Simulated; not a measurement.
# ThSi₂ (P6/mmm): the size of the finite step

```xyz
3
Lattice="3.9850 0.0000 0.0000 -1.9925 3.4511 0.0000 0.0000 0.0000 4.2200" Properties=species:S:1:pos:R:3 pbc="T T T"
Th    0.0000    0.0000    0.0000
Si    0.0000    2.3007    2.1100
Si    1.9925    1.1504    2.1100
```

Unless marked otherwise, the numbers come from r²SCAN, PAW on the program's default frozen-core files (fitted under PBE), scalar-relativistic. k mesh 10×10×8, strains of ±0.005, Fermi-Dirac smearing of 0.100 eV, cutoff 500 eV. The lattice is the database's; the atoms were relaxed by PAW. The structure is one entry of a database and needn't be the stable phase.

Question: Elastic constants come from stresses at strains of ±0.005 (two-point stencil): C11 = 221.9, C12 = 124.4, C13 = 97.5, C33 = 233.6, C44 = 110.8 GPa. What does an amplitude of 0.0002 give?

Answer: C11 = 221.9, C12 = 124.3, C13 = 97.4, C33 = 233.7, C44 = 110.8 GPa. Nothing moves by 1 %. Steps under 0.001 aren't safe in general, since the basis can change from cell to cell and the noise grows as 1/δ.

Keep in mind: frozen-core PAW files fitted under PBE, their cores solved anew for the functional of the run; responses of metals move with mesh and smearing; no spin-orbit coupling on heavy atoms.

Of two timed runs behind this (r2SCAN elastic-constant; inputs of 3 atoms), the shorter needed 2 min of wall time and the longer 2.9 min, on 2 threads of Arm Neoverse V2. Launch command: `dft run input.yaml --threads 2 --pin off --max-ram 5120MiB --backend cpu --events-out ev --progress --plain --runs-dir out`. The hosts were shared with other jobs. The program was a development build.
